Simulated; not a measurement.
HfO2:
```xyz
12
Lattice="5.0965 0.0000 0.0000 0.0000 5.1780 0.0000 -0.8806 0.0000 5.1968" Properties=species:S:1:pos:R:3 pbc="T T T"
Hf     0.7888     2.3666     3.6803
Hf     3.4270     2.8115     1.5165
Hf     2.9867     4.9556     4.1149
Hf     1.2292     0.2225     1.0819
O      1.4158     3.8411     5.0930
O      2.8001     1.3369     0.1038
O      2.3597     1.2521     2.7023
O      1.8561     3.9259     2.4946
O      0.0632     1.7473     1.7709
O      4.1527     3.4308     3.4259
O      4.5930     4.3363     0.8275
O     -0.3772     0.8418     4.3693
```

This is the PBEsol-relaxed structure. Tensor components refer to the Cartesian frame of this cell.

All from DFT-PBEsol with PAW potentials, unless another level is named. Estimate the electronic dielectric constant ε∞ (DFPT).

5.04 (xx), 5.07 (yy), 4.75 (zz).

Predict the Born charges (a third of the trace).

Hf +5.15, O -2.60 to -2.55 e.

Space group P2_1/c. Symmetry was held in the PBEsol relaxation. No spin polarisation was allowed. Spin–orbit coupling is left out wherever it is not named.

Potentials: the earlier of the program's two PAW sets. The files were generated under PBE; for other functionals the program regenerates the frozen cores, and for LDA and PBEsol the local potential too.
